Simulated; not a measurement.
FePt:
```yaml
crystal:
  lattice:
    - [2.72923, 0.00000, 0.00000]
    - [0.00000, 2.72923, 0.00000]
    - [0.00000, 0.00000, 3.76305]
  atoms:
    - { symbol: Fe, position: [0.00000, 0.00000, 0.00000] }
    - { symbol: Pt, position: [0.50000, 0.50000, 0.50000] }
```

Relaxed with PBE. The run started spin-polarised and ended ferromagnetic. Special points in fractions of this cell's reciprocal vectors: Γ (0.000, 0.000, 0.000); X (0.000, 0.500, 0.000); M (0.500, 0.500, 0.000); Z (0.000, 0.000, 0.500); R (0.000, 0.500, 0.500); A (0.500, 0.500, 0.500).

Q: List the band energies nearest the Fermi level at these points for PBE in a plane-wave PAW code.

A: In eV from the Fermi level; about four levels below and three above (degenerate sets whole), none deeper than 8.9 eV; … stands for higher levels left out; points with the same levels are listed once.

```
k                            below                  above
---  -----------------------------  ---------------------
Γ ↑        -1.96 -0.52 -0.42 -0.42  2.10 9.37 11.63 11.63
X ↑        -2.63 -2.52 -2.14 -1.60        0.14 2.02 10.23
M ↑        -1.05 -0.55 -0.52 -0.52         0.57 1.63 1.63
Z ↑        -2.11 -2.11 -1.85 -0.81          15.44 15.60 …
R ↑        -0.60 -0.55 -0.49 -0.42        4.63 6.58 16.04
A ↑  -3.48 -3.48 -2.34 -1.77 -1.05         0.57 6.79 6.79
Γ ↓        -2.31 -2.31 -0.80 -0.72         0.58 1.69 1.69
X ↓        -2.42 -1.35 -1.14 -0.84         0.60 0.77 2.35
M ↓        -6.39 -4.89 -4.89 -4.66         0.95 1.25 1.68
Z ↓        -1.86 -1.86 -1.38 -0.56         0.19 0.51 0.51
R ↓        -2.16 -0.51 -0.42 -0.41         0.93 1.50 1.62
A ↓        -1.89 -1.51 -1.30 -1.30         0.81 0.95 1.76
```

Space group P4/mmm (L1₀ or tetragonal B2). The PBE relaxation kept the symmetry of its start. The final state is ferromagnetic, chosen from 5 collinear starts compared on coarse meshes (ties went to the first, and starts can fall back to one state), not a proven ground state. Textbook magnetic order: ferromagnetic. Scalar-relativistic: spin–orbit coupling is off unless named, which matters more the heavier the elements.

Potentials: the later of the program's two PAW sets.
